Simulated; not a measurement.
A starting guess for Re:

```
CELL_PARAMETERS angstrom
     -1.54329     1.54329     1.54329
      1.54329    -1.54329     1.54329
      1.54329     1.54329    -1.54329
ATOMIC_POSITIONS crystal
  Re 0.00000 0.00000 0.00000
```

Task: What pressure does r²SCAN in a plane-wave PAW code find here?

Result: 3.8 GPa.

Task: Cell and atoms are relaxed under the start's symmetry. What changes?

Result: The volume grows by 1.0 % and the energy changes by -2 meV/atom; space group Im-3m. Structure at the end of this first relaxation, on a 15×15×15 k-mesh:
```
CELL_PARAMETERS angstrom
     -1.54839     1.54839     1.54839
      1.54839    -1.54839     1.54839
      1.54839     1.54839    -1.54839
ATOMIC_POSITIONS crystal
  Re 0.00000 0.00000 0.00000
```

The cell is a constructed one: a structure type filled with these elements; the Crystallography Open Database copy checked does not list it. It is not the phase usual at ambient conditions (space group No. 194). Symmetry was held in the r²SCAN relaxation; its stability against distortions is not shown here. No spin polarisation was allowed. Scalar-relativistic: spin–orbit coupling is off unless named, which matters more the heavier the elements.

Potentials: the later of the program's two PAW sets.
